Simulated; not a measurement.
### Question
Free-standing sheets of HfS2, 1T layer and ZrS2, 1T layer are relaxed with LDA (plane waves, PAW). Aligned at the vacuum level, what band offsets and what type of junction result?

### Answer
HfS2: VBM -6.39, CBM -5.41 eV; ZrS2: VBM -6.50, CBM -5.53 eV. Valence offset 0.11 eV (HfS2 higher), conduction offset 0.13 eV (ZrS2 lower): type II (staggered).

Mismatch of the primitive lattice constants: 3.564 against 3.606 Å, 1.1 %.

Natural alignment of Kohn–Sham levels: no interface dipole, strain or quasiparticle shift.

All cells were relaxed under the symmetry of their starts (and spin orders); stability against distortions was not tested throughout. Rows with no word on spin ran without spin polarisation. Scalar-relativistic: spin–orbit coupling is off unless named, which matters more the heavier the elements.

Potentials: the later of the program's two PAW sets.

Edges and masses are those of Kohn–Sham bands, whose gap is no quasiparticle gap.
